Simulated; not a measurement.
Q: ZnS (rock salt, Fm-3m) is relaxed with r²SCAN in a plane-wave PAW code. What lattice parameters of the conventional cell result?

A: a = 5.062 Å.

Q: Is it a metal or does it have a gap at this level?

A: A gap of 0.13 eV, indirect.

This is a known high-pressure phase of the composition, computed here at zero pressure and temperature. The cell was relaxed with r²SCAN under the symmetry of its start; whether a distortion lowers the energy is not shown.

Potentials: the later of the program's two PAW sets.
